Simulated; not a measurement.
Zn3In2O6 (space group R3m)

```xyz
11
Lattice="1.7045 0.9841 13.8839 -1.7045 0.9841 13.8839 0.0000 -1.9682 13.8839" Properties=species:S:1:pos:R:3 pbc="T T T"
Zn     0.0000     0.0000    10.9247
Zn     0.0000     0.0000    30.7593
Zn     0.0000     0.0000     5.4630
In     0.0000     0.0000     0.0189
In     0.0000     0.0000    35.9509
O      0.0000     0.0000    38.1220
O      0.0000     0.0000     3.4932
O      0.0000     0.0000     8.1103
O      0.0000     0.0000    33.7464
O      0.0000     0.0000    12.8588
O      0.0000     0.0000    28.7956
```

The slice is a (0001) plane (indices of the conventional cell) through the point (0.691, 0.691, 0.691) (fractional), spanned by u = [1 0 -1] and v = [-1 2 -1] in vectors of this cell: u (3.41 Å) and v (5.90 Å, at 90° to u). It covers one period; positions are fractions (u, v).

These are PBEsol (plane waves to 420 eV, PAW, scalar-relativistic) values and carry that method's errors. k mesh 9×9×9. These are valence fields of a PAW run, semicore shells included where kept as valence: close to a nucleus they are smooth pseudo fields. This structure of Zn3In2O6 comes from the Materials Project and wasn't matched to a measured cell, so whether it has been observed is unchecked. Zn3In2O6 was relaxed with its symmetry unable to fall.

### Question
Predict the map of the electrostatic potential energy of an electron, from the cell's mean on the slice.

### Answer
```tsv
v \ u	0.00	0.12	0.25	0.38	0.50	0.62	0.75	0.88
0.96	x	x	6.4	7.4	6.7	7.4	6.4	x
0.86	5.0	6.0	7.9	8.4	8.5	8.4	7.9	6.0
0.75	<0.0	1.3	5.1	7.7	8.5	7.7	5.1	1.3
0.64	<0.0	<0.0	4.3	6.4	6.5	6.4	4.3	<0.0
0.54	2.8	4.4	5.3	x	x	x	5.3	4.4
0.43	7.7	8.1	7.3	x	x	x	7.3	8.1
0.32	8.5	8.2	7.2	5.6	4.6	5.6	7.2	8.2
0.21	8.5	7.5	4.3	<0.0	<0.0	<0.0	4.3	7.5
0.11	x	x	4.7	0.1	<0.0	0.1	4.7	x
0.00	x	x	5.9	6.1	5.1	6.1	5.9	x
```

Values: electrostatic potential energy of an electron, from the cell's mean, in eV. Points within 0.8 Å of a nucleus are blanked (x), as the pseudised field means little there. Values under 0 eV are set to 0. The zero, the cell's mean, hangs on the PAW cores.
